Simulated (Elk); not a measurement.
# Doping LuCd through the nuclear charge of Cd

In a virtual crystal each site holds one averaged atom with a fractional nuclear charge, a model of a random alloy or of doping without local disorder.

The cell is held:

```
cell (Å)
  3.6410 0.0000 0.0000
  0.0000 3.6410 0.0000
  0.0000 0.0000 3.6410
atom  nuclear charge  fractional position
  1  71.00  0.5000 0.5000 0.5000
  2  48.00  0.0000 0.0000 0.0000
```

The cell is Materials Project entry mp-2217, used as a structure alone.

Computed with Elk 11.2.3 (with local patches); functional PBEsol, scalar-relativistic. Settings: a Γ-centred 9×9×9 k mesh, Fermi–Dirac smearing of 0.054 eV, R·Kmax = 7.5, lmax = 8, sphere radii Lu 2.93, Cd 2.72 bohr, no spin polarisation. Methods: all-electron APW+lo with Dirac cores.

Spin–orbit coupling is left out of the bands (the Dirac cores keep it), which matters for the heavy atoms. Elk's basis wasn't converged run by run.

Atom 2 changes charge, and the electrons follow. A fractional atom takes the basis of the next heavier element. The Lu 4d5/2 level counts as depth below the Fermi level (valence top where gapped). N(EF) comes from the interpolated density of states, gaps from the mesh and a band path.

```
                               charges  gap (eV)  N(EF), interpolated DOS (states/eV/atom)  sphere electrons − Z, atom 2  interstitial electrons  Lu 4d5/2 (eV)
                         47.70 (Ag–Cd)      0.00                                      0.83                        -0.867                   2.503         183.33
                         47.90 (Ag–Cd)      0.00                                      0.84                        -0.914                   2.531         183.29
                            48.00 (Cd)      0.00                                      0.82                        -0.940                       ?         183.27
host + -0.10 e on a uniform background      0.00                                      0.81                        -0.961                   2.503              ?
```

Give the missing entry: row "48.00 (Cd)", column "interstitial electrons".

2.544.

Give the missing entry: row "host + -0.10 e on a uniform background", column "Lu 4d5/2 (eV)".

183.25.

Test the rigid-band picture on the row 47.90 (Ag–Cd).

It removes 0.10 electrons a cell. With a mean N(EF) of 1.67 states/eV a cell, rigid bands would move the Fermi level by -0.06 eV. The Lu 4d5/2 level deepens by +0.02 eV. The two needn't agree, since the added charge also shifts the potential at the watched atom.

Run times: 4 timed runs behind this (inputs of 2 atoms) took 23 to 24 s of wall time each, on one thread of Arm Neoverse V2. Launch command: `OMP_NUM_THREADS=1 elk`. The machines were shared with other jobs.
